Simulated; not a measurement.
AgPd:
```xyz
2
Lattice="1.3796 0.7965 4.5394 -1.3796 0.7965 4.5394 0.0000 -1.5931 4.5394" Properties=species:S:1:pos:R:3 pbc="T T T"
Ag     0.0000     0.0000     0.0000
Pd     0.0000     0.0000     6.8090
```

Relaxed with LDA. Special points in fractions of this cell's reciprocal vectors: Γ (0.000, 0.000, 0.000); T (0.500, 0.500, 0.500); H2 (0.813, 0.187, 0.500); H0 (0.500, -0.187, 0.187); L (0.500, 0.000, 0.000); S0 (0.344, -0.344, 0.000); S2 (0.656, 0.000, 0.344); F (0.500, 0.000, 0.500).

Task: List the band energies nearest the Fermi level at these points for plane-wave PAW LDA.

Result: In eV from the Fermi level; about four levels below and three above (degenerate sets whole), none deeper than 8.9 eV; … stands for higher levels left out; points with the same levels are listed once.

```json
[
 {"k": "Γ", "below": "-2.11 -2.11 -0.58 -0.58", "above": "0.25 …"},
 {"k": "T", "below": "-2.50 -2.50 -0.96 -0.96", "above": "…"},
 {"k": "H2", "below": "-2.32 -2.05 -1.57 -0.73", "above": "4.97 5.59 …"},
 {"k": "L", "below": "-3.62 -2.50 -2.30 -1.52", "above": "0.14 2.33 3.04"},
 {"k": "S0", "below": "-2.30 -2.01 -1.61 -0.80", "above": "4.96 5.48 …"},
 {"k": "F", "below": "-2.31 -1.47 -0.70 -0.38", "above": "0.15 0.26 2.61"}
]
```

Space group R-3m. The workflow started from a Materials Project entry (that database holds measured and hypothetical structures alike); the Crystallography Open Database copy checked does not list it. With Ag and Pd taken as one species the cell has the higher symmetry Fm-3m, so it may be an ordered model of a mixed-site phase. Whether it is the stable phase at ambient conditions was not checked. The LDA relaxation kept the symmetry of its start; whether a distortion lowers the energy is not shown. No spin polarisation was allowed. Spin–orbit coupling is left out wherever it is not named.

Potentials: the later of the program's two PAW sets.
